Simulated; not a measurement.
SiGe:
```xyz
2
Lattice="1.4377 0.8301 4.7179 -1.4377 0.8301 4.7179 0.0000 -1.6602 4.7179" Properties=species:S:1:pos:R:3 pbc="T T T"
Ge     0.0000     0.0000     0.0000
Si     0.0000     0.0000     7.0769
```

Relaxed with r²SCAN. Special points in fractions of this cell's reciprocal vectors: Γ (0.000, 0.000, 0.000); T (0.500, 0.500, 0.500); H2 (0.813, 0.187, 0.500); H0 (0.500, -0.187, 0.187); L (0.500, 0.000, 0.000); S0 (0.344, -0.344, 0.000); S2 (0.656, 0.000, 0.344); F (0.500, 0.000, 0.500).

### Question
List the band energies nearest the Fermi level at these points for plane-wave PAW r²SCAN.

### Answer
In eV from the Fermi level; about four levels below and three above (degenerate sets whole), none deeper than 8.9 eV; … stands for higher levels left out; points with the same levels are listed once.

```csv
k,below,above
Γ,-8.17 -6.64,7.92 7.92 10.21
T,–,1.13 1.23 8.47 8.47
H2,-4.64 -4.60 -0.90 -0.53,3.69 3.71 …
L,-8.37 -7.85 -3.34 -3.26,1.16 1.21 4.55
S0,-5.66 -4.82 -3.34 -2.76,0.59 2.23 4.54
F,-8.21 -6.62 -5.22 -5.10,2.82 2.93 5.68
```

Space group R-3m. The start of the workflow was typed in or built on a structure type; neither database checked (COD, Materials Project) lists it. Its standing as an ambient phase is unchecked. The cell was relaxed with r²SCAN under the symmetry of its start; its stability against distortions is not shown here. Its formation energy is positive at this level, so the cell may be metastable or incomplete. Scalar-relativistic: spin–orbit coupling is off unless named, which matters more the heavier the elements.

Potentials: the earlier of the program's two PAW sets. The files were generated under PBE; for other functionals the program regenerates the frozen cores, and for LDA and PBEsol the local potential too.
